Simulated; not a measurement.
# Which starts lead to the lowest Ba₃InBP₂ cell?

These are results of an electronic-structure code, DFT PBE, scalar-relativistic, plane waves, PAW, not measurements. Each cell gets a short relaxation within its symmetry: 420 eV, a coarse mesh through Γ, smearing of 0.2 eV, at most 16 steps to 0.08 eV/Å and 0.8 GPa. No spin polarisation. Energies are free energies per atom, good to about 0.1 eV/atom between metallic cells, end volumes are rough, and groups of ends are read at 0.1 Å.

The candidates are structure types from databases with the species swapped and random cells on Wyckoff sites, with guessed sizes.

```csv
#,made from,sites,V start (Å³/atom)
1,K2PdBrCl3 cell (Amm2),"Ba 2a, 4d; In 2a; B 2a; P 4e",28.6
2,random sites (P6/mmm),Ba 3g; In 1a; B 1b; P 2d,26.3
3,random sites (R3m),"Ba 9b; In 3a; B 3a; P 3a, 3a",28.2
4,random sites (Cmmm),"Ba 4k, 2b; In 2a; B 2d; P 4e",31.7
5,random sites (P4/mmm),"Ba 2f, 1c; In 1b; B 1a; P 2g",28.8
6,random sites (I-4m2),"Ba 2a, 4f; In 2d; B 2b; P 4e",31.0
7,Ba3ZnN2O cell (P4/mmm),"Ba 2g, 1d; In 1c; B 1b; P 2h",27.1
8,random sites (P3m1),"Ba 3d; In 1a; B 1b; P 1c, 1a",29.3
9,random sites (P6mm),"Ba 2b, 1a; In 1a; B 1a; P 2b",27.8
10,random sites (R-3m),Ba 9d; In 3b; B 3a; P 6c,29.3
11,random sites (P-4m2),"Ba 2g, 1d; In 1b; B 1a; P 2e",29.5
12,random sites (R-3m),Ba 9e; In 3b; B 3a; P 6c,26.6
13,random sites (R32),Ba 9e; In 3a; B 3b; P 6c,29.7
14,random sites (P-62m),Ba 3g; In 1a; B 1b; P 2d,31.1
15,random sites (P6/mmm),Ba 3f; In 1a; B 1b; P 2d,29.6
16,random sites (P6/mmm),Ba 3f; In 1b; B 1a; P 2c,26.4
17,random sites (P-1),"Ba 1d, 1f, 1g; In 1e; B 1a; P 1h, 1b",26.1
18,random sites (P3m1),"Ba 3d; In 1b; B 1a; P 1a, 1c",29.8
19,random sites (P-4m2),"Ba 1d, 2g; In 1b; B 1c; P 2g",29.2
20,random sites (P4mm),"Ba 2c, 1a; In 1b; B 1a; P 2c",30.9
21,random sites (P-6m2),"Ba 1c, 1a, 1d; In 1e; B 1f; P 2i",29.6
22,random sites (Cmmm),"Ba 4j, 2a; In 2b; B 2d; P 4k",32.5
23,random sites (Cmmm),"Ba 2c, 4i; In 2b; B 2a; P 4f",30.7
24,random sites (Cmmm),"Ba 4e, 2b; In 2a; B 2d; P 4f",25.9
25,random sites (P-62m),Ba 3f; In 1a; B 1b; P 2d,29.8
26,random sites (P-1),"Ba 2i, 1d; In 1h; B 1b; P 1c, 1f",25.7
27,random sites (R-3m),Ba 9d; In 3a; B 3b; P 6c,26.2
28,random sites (P4/mmm),"Ba 2e, 1a; In 1c; B 1d; P 2g",30.1
29,random sites (P-6),Ba 3j; In 1b; B 1f; P 2g,29.1
30,random sites (R-3m),Ba 9e; In 3a; B 3b; P 6c,28.7
31,random sites (P6/mmm),Ba 3g; In 1b; B 1a; P 2d,26.8
```

Question: Which candidates end lowest after the short relaxation, and how do the others rank?

Answer: The lowest end has space group R32 (No. 155) and 35.7 Å³/atom; only candidate 13 reaches it. The lowest start before relaxing, candidate 27, ends 0.17 eV/atom higher, so unrelaxed energies would have misled.

```
 #  E start (eV/atom)  E end (eV/atom)  end group  V end (Å³/atom)       finished  same end as
13               0.99             0.00        R32             35.7            yes            -
27               0.58             0.17       R-3m             39.8            yes            -
12               0.58             0.18       R-3m             38.9            yes           27
15               0.62             0.26     P6/mmm             36.5            yes            -
 7               0.95             0.28     P4/mmm             34.5            yes            -
25               1.63             0.29      P-62m             37.1            yes            -
18               4.55             0.34       P3m1             40.9  stopped early            -
22               2.85             0.39       Cmmm             40.7            yes            -
 6               2.80             0.43      I-4m2             29.0            yes            -
21               0.78             0.45      P-6m2             40.1            yes            -
 3               1.84             0.45        R3m             45.9            yes            -
 1               2.69             0.46       Amm2             34.5            yes            -
11               2.04             0.47      P-4m2             44.9            yes            -
30               1.40             0.47       R-3m             39.4            yes            -
10               1.39             0.48       R-3m             38.0            yes           30
 8               2.11             0.48      P-6m2             32.9            yes            -
23               2.59             0.50       Cmmm             30.7  stopped early            -
28               1.03             0.51     P4/mmm             41.4            yes            -
20               1.49             0.52       P4mm             33.6            yes            -
26               1.92             0.54        P-1             36.9            yes            -
17               1.45             0.59        P-1             31.8  stopped early            -
14               1.72             0.61      P-62m             44.4            yes            -
19               1.22             0.72      P-4m2             30.0            yes            -
 9               1.64             0.77       P6mm             36.6            yes            -
 5               3.54             0.84     P4/mmm             58.2            yes            -
 2               4.72             0.88     P6/mmm             53.1            yes            -
16               5.48             0.88     P6/mmm             52.1            yes            2
31               6.06             0.89     P6/mmm             53.2            yes            -
 4               2.59             1.04       Cmmm             56.9            yes            -
29               4.79             1.10        P-6             46.4            yes            -
24               2.28             1.35       Cmmm             38.9            yes            -
```

Energies count from the lowest end; groups are read at 0.1 Å. Cells stopped early, at the step cap or the time limit, are upper bounds. Ends are matched loosely, so a merged end can be a slightly distorted copy, and ends listed apart can be strained forms of one structure.

The runs shown took about 39 CPU minutes on Intel(R) Xeon(R) 6975P-C (Granite Rapids), a shared host. Some structure types and database cells were kept out of the candidates from the start, so a known form may be missing.
